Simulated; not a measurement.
Input file for the program:

Input:
```yaml
crystal:
  lattice:
    - [-2.9046786817, 2.9046786817, 5.4112598758]
    - [2.9046786817, -2.9046786817, 5.4112598758]
    - [2.9046786817, 2.9046786817, -5.4112598758]
  atoms:
    - { symbol: Al, position: [0.25, 0.75, 0.5] }
    - { symbol: Al, position: [0.5, 0.5, 0.0] }
    - { symbol: Hg, position: [0.0, 0.0, 0.0] }
    - { symbol: Se, position: [0.1315764991, 0.5901399827, 0.997083658] }
    - { symbol: Se, position: [0.4098600173, 0.4069436753, 0.5414365164] }
    - { symbol: Se, position: [0.5930563247, 0.134492841, 0.002916342] }
    - { symbol: Se, position: [0.8655071589, 0.8684235009, 0.4585634836] }
kpoints:
  mp_grid: { grid: [4, 4, 4] }
hamiltonian:
  xc: hse06
  pseudopotentials: { kind: paw }
scf:
  n_extra_bands: 7
  occupations: { method: fixed }
output:
  eigenvalues: true
  eigenstates:
    e_range: [-9.0, 10.9]
    kpoints:
      - [0.0, 0.0, 0.0]  # VBM
      - [0.0, 0.0, 0.0]  # CBM
```

Output (shortened):

```
Pseudopotential: Al, paw, valence charge 3
Pseudopotential: Hg, paw, valence charge 20
Pseudopotential: Se, paw, valence charge 16
Functional definition: HSE06
davidson cushion auto → on  (no smearing: the cushion is to keep the highest requested band from converging to the state above it …
Crystal: 7 atoms, lattice volume = 182.623 Å³
Basis set: ecut = 420 eV, 3603 PW (Γ)
Bands: 52, of which v1, the nominal top of the filled ones, is band 45 counted from 1 (44 counted from 0)
Symmetry: 4 space group operations
Space group: I-4 (ITA 82), of the structure as read, at distance tolerance 5.7e-5 Å
k-points: 14 of 64 (time reversal used)
SCF iter   1: F=—  HF=-36769.606386 eV  |F-HF|=—  |Δ(HF+E_count)|=         —  Δρ=1.45e-3  dr2=3.22e-3  ethr=1.77e-3  ⟨swp⟩=9.1  Hψ=3113  notcnv=0
preconditioner: auto → none
SCF iter   2: F=—  HF=-36769.606358 eV  |F-HF|=—  |Δ(HF+E_count)|=   2.82e-5  Δρ=4.20e-4  dr2=3.54e-4  ethr=3.58e-6  ⟨swp⟩=5.4  Hψ=2765  notcnv=0  defer=1
SCF iter   3: F=-36769.606518 eV  HF=-36769.606441 eV  |F-HF|=7.68e-5  |Δ(HF+E_count)|=   8.35e-5  Δρ=2.16e-4  dr2=4.91e-5  ethr=3.93e-7  ⟨swp⟩=3.4  Hψ=1943  notcnv=0
SCF 1 stopped early in 3 iterations: F = -36769.606518 eV  dr2 = 4.91e-5
Crystal: 7 atoms, lattice volume = 182.623 Å³
Exchange kernel: α = 0.2500, screened, ω = 0.2079 Å⁻¹, Wigner–Seitz truncation, v(0) = 1046.7422 eV·Å³, q-mesh 4×4×4, nearest image of the exchange supercell L …
Frozen-core exchange: fock
SCF iter   1: F=—  HF=-36780.179862 eV  |F-HF|=—  |Δ(HF+E_count)|=         —  Δρ=4.87e-3  dr2=3.99e-2  ethr=5.46e-7  ⟨swp⟩=8.8  Hψ=3876  notcnv=0
preconditioner: auto → none
SCF iter   2: F=—  HF=-36780.151414 eV  |F-HF|=—  |Δ(HF+E_count)|=   2.84e-2  Δρ=2.38e-3  dr2=8.68e-3  ethr=5.46e-7  ⟨swp⟩=5.0  Hψ=3081  notcnv=0
SCF iter   3: F=—  HF=-36780.150117 eV  |F-HF|=—  |Δ(HF+E_count)|=   1.30e-3  Δρ=9.96e-4  dr2=2.62e-3  ethr=5.46e-7  ⟨swp⟩=4.0  Hψ=2216  notcnv=0
SCF iter   4: F=—  HF=-36780.171920 eV  |F-HF|=—  |Δ(HF+E_count)|=   2.18e-2  Δρ=7.15e-4  dr2=6.45e-4  ethr=5.46e-7  ⟨swp⟩=4.1  Hψ=2913  notcnv=0
iter 5 solved again at ethr=1.18e-8 eV; its pass at ethr=5.46e-7 eV (dr2=1.06e-5 eV) is discarded
SCF iter   5: F=—  HF=-36780.171677 eV  |F-HF|=—  |Δ(HF+E_count)|=   2.43e-4  Δρ=8.68e-5  dr2=4.92e-5  ethr=1.18e-8  ⟨swp⟩=2.9  Hψ=3859  notcnv=0
SCF iter   6: F=-36780.172012 eV  HF=-36780.172023 eV  |F-HF|=1.10e-5  |Δ(HF+E_count)|=   3.46e-4  Δρ=9.39e-5  dr2=1.89e-5  ethr=1.18e-8  ⟨swp⟩=4.6  Hψ=2604  notcnv=0
SCF 2 stopped early in 6 iterations: F = -36780.172012 eV  dr2 = 1.89e-5
hybrid outer 1: dexx = +2.561e-2 eV, tail = 2.25e-4 eV
Crystal: 7 atoms, lattice volume = 182.623 Å³
Exchange kernel: α = 0.2500, screened, ω = 0.2079 Å⁻¹, Wigner–Seitz truncation, v(0) = 1046.7422 eV·Å³, q-mesh 4×4×4, nearest image of the exchange supercell L …
Frozen-core exchange: fock
SCF iter   1: F=—  HF=-36780.172717 eV  |F-HF|=—  |Δ(HF+E_count)|=         —  Δρ=4.54e-5  dr2=2.08e-6  ethr=1.25e-6  ⟨swp⟩=3.3  Hψ=1632  notcnv=0
preconditioner: auto → none
SCF iter   2: F=—  HF=-36780.172719 eV  |F-HF|=—  |Δ(HF+E_count)|=   2.52e-6  Δρ=1.65e-5  dr2=4.77e-7  ethr=2.09e-9  ⟨swp⟩=4.5  Hψ=2956  notcnv=0
SCF iter   3: F=—  HF=-36780.172719 eV  |F-HF|=—  |Δ(HF+E_count)|=   1.08e-7  Δρ=6.84e-6  dr2=2.75e-7  ethr=3.02e-10  ⟨swp⟩=3.1  Hψ=2284  notcnv=0
SCF iter   4: F=—  HF=-36780.172720 eV  |F-HF|=—  |Δ(HF+E_count)|=   1.31e-6  Δρ=7.72e-6  dr2=1.60e-7  ethr=9.23e-11  ⟨swp⟩=5.6  Hψ=2510  notcnv=0  defer=1
iter 5 solved again at ethr=3.36e-12 eV; its pass at ethr=9.23e-11 eV (dr2=3.03e-9 eV) is discarded
SCF iter   5: F=-36780.172720 eV  HF=-36780.172720 eV  |F-HF|=2.95e-9  |Δ(HF+E_count)|=   5.08e-8  Δρ=1.12e-6  dr2=5.96e-9  ethr=3.36e-12  ⟨swp⟩=3.0  Hψ=3781  notcnv=0
SCF 3 converged in 5 iterations: F = -36780.172720 eV  dr2 = 5.96e-9
hybrid outer 2: dexx = +1.766e-6 eV, tail = 8.02e-8 eV, Δε = 3.43e-3 eV (about 1.18e-4 eV left of the loop's levels)
the search or the solves at the SCF's close seem to have found levels that the self-consistency loop had missed (the run counts 1) …
NSCF: frozen V_eff on 2 k-points
hybrid SCF converged: 2 outer / 11 inner (+3 warm-up), last move |dexx| = 1.77e-6 eV, tail = 8.02e-8 eV
Stability not checked (fock_operator)
Free energy (F): -36780.172721 eV
Frozen-core exchange: fock
Harris-Foulkes:  -36780.172721 eV  (|F-HF|=2.95e-9)
Internal energy: -36780.172721 eV  (E = F + TS)
E sigma→0 (E₀):  -36780.172721 eV
Fermi energy:    5.339929 eV
--- Per-component energies (eV) ---
  E_band       = -2378.868822
  E_kinetic    = 1121.267496
  E_local      = -14355.625772  (includes V_loc(G=0)·N_el)
  E_nonlocal   = -2291.289464
  E_hartree    = 6841.384169
  E_xc         = -575.508938
  E_vxc        = -569.682842  (∫ρ·V_xc dr)
  E_exx        = -358.502646  (= α·E_x^exact, valence–valence)
  E_paw        = -18308.415849  (= ΣΔE_a)
  E_vpaw       = 750.694705  (= ΣTr[D̂ρ^β])
  E_aug_tail   = -0.001465  (compensation charges beyond the density's cutoff)
  E_ewald      = -8847.274543
  E_core_change = -6.205708  (= ΣΔE_core)
  E_smearing   =  0.000000  (= −TS)
  E_closure    =  0.000000  (closes the sum)
  Σ components = -36780.172721   (vs F -36780.172721, Δ=0.00e0)
  [band-id]    e_kinetic+e_local+e_nonlocal+2·e_hartree+e_vxc+2·e_exx+e_vpaw+e_augmentation_tail = -2378.874297   (vs E_band -2378.868822, Δ=-5.47e-3)
--- Band table (eV; the first three rows and the last of 14) ---
  k-point 0: bands = ["-113.0117", "-60.2311", "-60.2185", "-60.2185", "-44.7048", "-44.7047", "-44.7046", "-44.7046", "-44.7046", "-44.7043", "-44.7043", "-44.7043", "-44.6446", "-44.6445", "-44.6445", "-44.6444", "-44.6391", "-44.6390", "-44.6390", …
  k-point 1: bands = ["-113.0117", "-60.2311", "-60.2185", "-60.2185", "-44.7048", "-44.7047", "-44.7046", "-44.7045", "-44.7045", "-44.7043", "-44.7043", "-44.7042", "-44.6446", "-44.6445", "-44.6445", "-44.6444", "-44.6391", "-44.6390", "-44.6390", …
  k-point 2: bands = ["-113.0117", "-60.2311", "-60.2185", "-60.2185", "-44.7047", "-44.7047", "-44.7046", "-44.7045", "-44.7044", "-44.7044", "-44.7044", "-44.7042", "-44.6447", "-44.6445", "-44.6445", "-44.6444", "-44.6391", "-44.6390", "-44.6390", …
  k-point 13: bands = ["-113.0117", "-60.2311", "-60.2185", "-60.2185", "-44.7048", "-44.7047", "-44.7046", "-44.7046", "-44.7046", "-44.7043", "-44.7043", "-44.7042", "-44.6447", "-44.6445", "-44.6445", "-44.6444", "-44.6391", "-44.6390", "-44.6390", …
```

Cost: about 6 core-minutes (a rough figure) on shared cores.

The points marked VBM and CBM come from a semilocal run.

The first step of the workflow began from a Materials Project structure, measured or hypothetical; the Crystallography Open Database files this formula in space group No. 82, but the cells were not matched. Its standing as an ambient phase is unchecked. The cell was relaxed with r²SCAN under the symmetry of its start; whether a distortion lowers the energy is not shown. Scalar-relativistic: spin–orbit coupling is off unless named, which matters more the heavier the elements.

Potentials: the later of the program's two PAW sets.

The program is a plane-wave DFT code.
